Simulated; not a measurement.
Is this Ti3Ni stable against decomposition?

Method: DFT PBE, scalar-relativistic, plane waves, PAW. All cells share a 420 eV cutoff and Γ-centred k meshes spaced at most about 0.3 Å⁻¹ (about 0.25 or finer for metals, 2π included). No spin polarisation.

Formation energies are uncorrected and refer to the elements' standard structures at the same level.

These are static total energies at zero pressure.

The competitors are the elements and 5 reference phases of this chemical system (from databases or known types: Ti2Ni, Ti3Ni, Ti3Ni4, TiNi, TiNi3), relaxed at the same level; other known phases may be missing.

The candidate was reached from: random cell.

```cif
data_structure
_symmetry_space_group_name_H-M 'P 1'
_symmetry_Int_Tables_number 1
_cell_length_a 2.9209
_cell_length_b 2.9209
_cell_length_c 8.5037
_cell_angle_alpha 90.000
_cell_angle_beta 90.000
_cell_angle_gamma 120.000
_cell_volume 62.83
loop_
_atom_site_label
_atom_site_type_symbol
_atom_site_fract_x
_atom_site_fract_y
_atom_site_fract_z
_atom_site_occupancy
Ti1 Ti 0.33333 0.66667 0.72810 1
Ti2 Ti 0.33333 0.66667 0.27190 1
Ti3 Ti 0.00000 0.00000 0.00000 1
Ni1 Ni 0.66667 0.33333 0.50000 1
```

The lowest competing mixture at this composition:

| phase | space group | source | share of atoms | ΔE_f (eV/atom) |
| --- | --- | --- | --- | --- |
| Ti | - | element | 0.2500 | -0.0055 |
| Ti2Ni | Fd-3m (No. 227) | Materials Project | 0.7500 | -0.287 |

The lowest database cell of Ti (-0.0055) lies slightly below the reference, hence the non-zero entry.

Task: What are the hull's energy here, the candidate's formation energy and its margin?

Result: The hull lies at -0.217 eV/atom, the weighted sum of the last column. The candidate has -0.055 eV/atom, which is 162 meV/atom above it. The candidate matches no cell in the subsets of the Crystallography Open Database and the Materials Project at hand. It is metastable at best. Whether it is a true minimum wasn't tested by phonons.
